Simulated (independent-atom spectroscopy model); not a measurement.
Angle-resolved photoemission from 0.99 nm HfO₂ on GaAs

Simulated: angle-resolved photoelectron peak ratio of a uniform film on a substrate, with effective attenuation lengths from TPP-2M inelastic mean free paths (nominal band gaps) corrected for elastic scattering by the single-scattering albedo, Dirac-Hartree-Slater cross sections, magic-angle geometry in the dipole approximation. Angles are from the surface normal. Film HfO₂ (8.98 g/cm³) on GaAs (5.32 g/cm³), photon energy 9251.7 eV, peaks Hf 3p3/2 (film) and As 2s (substrate).

Attenuation lengths: 7.61 nm for the film peak in the film, 8.16 nm for the substrate peak in the film and 11.0 nm in the substrate.

The ratio is R = R∞·[1 − exp(−d/(L_f cos θ))]/exp(−d/(L_s cos θ)), with L_f and L_s the first two lengths and R∞ = 2.450 the ratio of the bulk signals, which holds the third.

```csv
emission angle (°),film/substrate ratio
0,0.337
10,0.343
20,0.360
30,0.393
40,0.448
45,0.488
50,0.542
55,0.614
```
